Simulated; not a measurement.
## Data sheet: Ti₃Al (DFT)

Ti3Al:
```xyz
8
Lattice="5.7561 0.0000 0.0000 -2.8780 4.9849 0.0000 0.0000 0.0000 4.6538" Properties=species:S:1:pos:R:3 pbc="T T T"
Al     0.0000     3.3233     1.1634
Al     2.8780     1.6616     3.4903
Ti     2.8780     3.2929     1.1634
Ti    -1.4127     4.1389     3.4903
Ti     1.4653     0.8460     1.1634
Ti     0.0000     1.6920     3.4903
Ti     4.2908     0.8460     1.1634
Ti     1.4127     4.1389     3.4903
```

Space group P6_3/mmc (No. 194); conventional cell a = 5.756 Å, b = 5.756 Å, c = 4.654 Å, α = 90.00°, β = 90.00°, γ = 120.00°.

Method: plane-wave PAW PBE. The cell and atoms are relaxed at this level. Other levels are named where they apply.

Cell and energy:

- Volume per atom: 16.69 Å³
- Density: 4.24 g/cm³
- Formation energy from the elements (no fitted shifts): -0.28 eV/atom

Electronic structure:

Electronic character: metallic (no gap)
Density of states at the Fermi level: 0.42 states/eV per atom (mean over ±0.08 eV)

Mechanics:

- Bulk modulus (Birch–Murnaghan fit) = 114 GPa
- Pressure derivative B′ = 3.7
- Elastic constants (relaxed ions, GPa) = C11 = 181, C12 = 90.6, C13 = 65.4, C33 = 226, C44 = 57.4
- Mechanical stability = stable (all eigenvalues of C positive)
- Hill bulk and shear moduli = 114 and 55.3 GPa
- Young's modulus = 143 GPa
- Poisson's ratio = 0.29
- Debye temperature from the elastic constants = 469 K

Phonons:

Highest zone-centre frequency: 307 cm⁻¹
Zone-centre stability: no imaginary mode at Γ

Charges:

- Bader charges: Al -1.13, Ti +0.38 e

The measured cell (COD 1545054, doi:10.3390/met6070165; 300 K, pressure taken as ambient) has 16.72 Å³ per atom; the computed volume differs by -0.2 %, which includes thermal expansion and zero-point motion.

The PBE relaxation kept the symmetry of its start. The run is not spin-polarised. As this level gives no gap, shear constants depend on the k-mesh and smearing (Fermi–Dirac, 0.1 eV here). As this level gives no gap, phonon frequencies hold no LO–TO term and depend on the k-mesh and smearing (Fermi–Dirac, 0.1 eV here). Axis ratios of metals converge slowly with the k-mesh, so a and c are less sure than the volume. The references are the lowest solids computed at this level, not always the standard phases.

Potentials: the later of the program's two PAW sets.
